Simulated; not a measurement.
Data:

CsPbI₃:
```
CsPbI3
1.0
    6.36392     0.00000     0.00000
    0.00000     6.36392     0.00000
    0.00000     0.00000     6.36392
Cs Pb I
1 1 3
Direct
  0.50000   0.50000   0.50000
  0.00000   0.00000   0.00000
  0.00000   0.00000   0.50000
  0.50000   0.00000   0.00000
  0.00000   0.50000   0.00000
```

This is the HSE06-relaxed structure.

Question: All from plane-wave PAW HSE06, unless another level is named. Give the gap with spin–orbit coupling.

Answer: 0.54 eV (at the special points and the edges found without it).

Question: Predict the band gap.

Answer: 1.91 eV (direct).

Question: And the valence-band maximum?

Answer: at R.

Space group Pm-3m (cubic perovskite). This is a known high-temperature phase of the composition, computed here at zero pressure and temperature. The relaxation ended at a stress of about 0.001 GPa. Symmetry was held in the HSE06 relaxation; its stability against distortions is not shown here. The hybrid was solved on a coarse mesh, the path and, where they were found, the r²SCAN edge points; its band edges are the extreme levels among these. Spin–orbit coupling is left out wherever it is not named.

Potentials: the later of the program's two PAW sets.
